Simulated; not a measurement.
## Stress against strain in BePd

```yaml
crystal:
  lattice:
    - [2.81300, 0.00000, 0.00000]
    - [0.00000, 2.81300, 0.00000]
    - [0.00000, 0.00000, 2.81300]
  atoms:
    - { symbol: Be, position: [0.00000, 0.00000, 0.00000] }
    - { symbol: Pd, position: [0.50000, 0.50000, 0.50000] }
```

Atoms are numbered in the order listed.

The cell comes from COD entry 9008808, which wasn't checked; take it as a given geometry.

Spin polarisation is left out, and whether a magnetic state lies lower isn't shown here.

These are results of DFT, LDA, all-electron LAPW, scalar-relativistic, not measurements.

The runs use a Γ-centred 12×12×12 k mesh, Fermi–Dirac smearing of 0.08 eV, basis error target 1 meV/atom, no spin polarisation.

The strain is applied along the Cartesian axes of the cell as listed (the other components stay zero). Fractional coordinates are held (clamped ions).

σ is the change of stress from the unstrained cell, whose pressure is -7.99 GPa (positive in compression); in σ tension is positive, so slopes are stress–strain coefficients at that pressure. In a metal the k mesh adds noise.

Only quantities that a quadratic follows smoothly over the whole series are listed; rougher ones are left out.

| εzz | σzz (GPa) | σxx (GPa) |
| --- | --- | --- |
| -0.0200 | -4.68 | -3.07 |
| 0.0000 | 0.00 | 0.00 |
| 0.0100 | 1.88 | 1.49 |
| 0.0200 | 3.64 | 2.89 |

Task: Fit the series and read off the stiffness at zero strain.

Result: Least-squares fits y = p0 + p1 x + p2 x² to the rows give σzz (GPa): p1 = 207, p2 = -1200; σxx (GPa): p1 = 149, p2 = -250. So C11 = 207 GPa and C12 = 149 GPa, which gives B = (C11 + 2 C12)/3 = 168 GPa.

Task: One run, at εzz = -0.0100, is withheld. Predict its row.

Result: The fits give -2.23, -1.51; the run gave -2.07, -1.56.

Time and hardware: 5 timed runs behind this (inputs of 2 atoms) took 18 to 31 s of wall time each (median 31 s), on one thread of Arm Neoverse V1. Launch command: `dft run input.yaml --threads 1 --pin off --max-ram 3072MiB --backend cpu --events-out ev --progress --plain --runs-dir out`. The hosts were shared, so the times are rough. The program was a development build.
